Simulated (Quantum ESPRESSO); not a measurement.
**Band energies of CuI monolayer**

```xyz
4
Lattice="4.0652 0.0000 0.0000 -2.0326 3.5205 0.0000 0.0000 0.0000 16.8000" Properties=species:S:1:pos:R:3 pbc="T T T"
Cu     2.0326     1.1735     0.6730
Cu     0.0000     0.0000    -0.6730
I      0.0000     0.0000     1.8860
I      2.0326     1.1735    -1.8860
```

PBEsol (pw.x of Quantum ESPRESSO, ONCV potentials, no spin-orbit coupling); path ΓMKΓ; energies in eV from the valence-band maximum.

```csv
k (1/Å),point,band 22,band 23,band 24,band 25,band 26,band 27,band 28,band 29
0.00,Γ,-0.76,-0.31,-0.31,0.00,0.00,2.13,2.96,4.39
0.11,,-0.81,-0.38,-0.35,-0.16,-0.02,2.27,3.17,4.51
0.22,,-0.96,-0.51,-0.48,-0.45,-0.07,2.56,3.60,4.57
0.33,,-1.14,-0.85,-0.60,-0.56,-0.12,2.84,3.81,4.18
0.45,,-1.26,-1.11,-0.79,-0.64,-0.17,3.00,3.59,3.98
0.56,,-1.35,-1.26,-0.98,-0.77,-0.21,2.94,3.46,3.78
0.67,,-1.39,-1.33,-1.17,-0.93,-0.23,2.84,3.38,3.60
0.78,,-1.39,-1.35,-1.34,-1.11,-0.24,2.84,3.23,3.49
0.89,M,-1.45,-1.40,-1.30,-1.23,-0.24,2.87,3.12,3.45
1.02,,-1.47,-1.42,-1.29,-1.16,-0.34,3.07,3.16,3.76
1.15,,-1.51,-1.48,-1.26,-1.11,-0.50,3.24,3.44,4.23
1.28,,-1.56,-1.54,-1.23,-1.12,-0.60,3.34,3.71,3.93
1.41,K,-1.62,-1.55,-1.18,-1.18,-0.63,3.39,3.78,3.78
1.50,,-1.58,-1.54,-1.22,-1.12,-0.61,3.40,3.73,3.84
1.59,,-1.52,-1.52,-1.24,-1.04,-0.58,3.45,3.65,3.95
1.69,,-1.48,-1.46,-1.21,-0.95,-0.54,3.53,3.57,4.07
1.78,,-1.43,-1.37,-1.14,-0.85,-0.48,3.53,3.54,4.24
1.88,,-1.36,-1.26,-1.02,-0.75,-0.41,3.43,3.58,4.45
1.97,,-1.28,-1.12,-0.86,-0.65,-0.32,3.23,3.70,4.66
2.06,,-1.19,-0.93,-0.69,-0.58,-0.22,2.99,3.85,4.70
2.16,,-1.06,-0.68,-0.53,-0.53,-0.13,2.73,3.81,4.59
2.25,,-0.91,-0.46,-0.43,-0.37,-0.06,2.46,3.46,4.72
2.34,,-0.80,-0.36,-0.34,-0.12,-0.01,2.23,3.11,4.48
2.44,Γ,-0.76,-0.31,-0.31,0.00,0.00,2.13,2.96,4.39
```

The PBEsol gap is direct, 2.13 eV at Γ. The valence-band maximum lies 4.62 eV below the vacuum level.

Spin-orbit coupling is left out, which matters for elements this heavy: edges can move by tenths of an eV. The filled Cu 3d shell has no Hubbard U; semilocal functionals place it too high.

Geometry relaxed with PBEsol.

This is a model layer cut from the bulk structure; whether it is stable on its own was not checked.
